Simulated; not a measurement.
CrN:
```
CELL_PARAMETERS angstrom
      1.48560     0.85771     4.42529
     -1.48560     0.85771     4.42529
      0.00000    -1.71543     4.42529
ATOMIC_POSITIONS crystal
  Cr 0.50000 0.50000 0.50000
  Cr 0.00000 0.00000 0.00000
  N  0.75000 0.75000 0.75000
  N  0.25000 0.25000 0.25000
```
The run is spin-polarised; directions of the spins, atom by atom: ↓ ↑ 0 0.

Relaxed with PBEsol. Special points in fractions of this cell's reciprocal vectors: Γ (0.000, 0.000, 0.000); T (0.500, 0.500, 0.500); H2 (0.808, 0.192, 0.500); H0 (0.500, -0.192, 0.192); L (0.500, 0.000, 0.000); S0 (0.346, -0.346, 0.000); S2 (0.654, 0.000, 0.346); F (0.500, 0.000, 0.500).

List the band energies nearest the Fermi level at these points for DFT-PBEsol with PAW potentials.

In eV from the Fermi level; about four levels below and three above (degenerate sets whole), none deeper than 8.9 eV; points with the same levels are listed once.

| k | below | above |
|---|---|---|
| Γ ↑ | -1.29 -1.11 -0.45 -0.45 | 1.30 1.30 2.22 |
| T ↑ | -4.53 -4.53 -1.67 -1.67 -0.76 | 0.61 0.61 1.07 |
| H2 ↑ | -4.60 -1.40 -0.79 -0.48 | 1.44 1.87 2.04 |
| L ↑ | -4.80 -1.49 -0.65 -0.20 | 0.46 1.92 2.18 |
| S0 ↑ | -4.55 -1.37 -0.65 -0.50 | 1.42 1.90 1.98 |
| F ↑ | -3.67 -3.67 -2.78 -0.70 -0.43 | 0.39 1.50 2.10 |

Space group R-3m. The workflow started from a Materials Project entry (that database holds measured and hypothetical structures alike); the Crystallography Open Database copy checked does not list it. COD files the formula under space group No. 225. Whether it is the stable phase at ambient conditions was not checked. The cell was relaxed with PBEsol under the symmetry of its start, as lowered by the spin order; its stability against distortions is not shown here. The final state is antiferromagnetic, chosen from 5 collinear starts compared on coarse meshes (ties went to the first, and starts can fall back to one state), not a proven ground state. No Hubbard U is applied. Point labels and valley counts follow the cell and symmetry of the run, lower than the named group.

Potentials: the later of the program's two PAW sets.
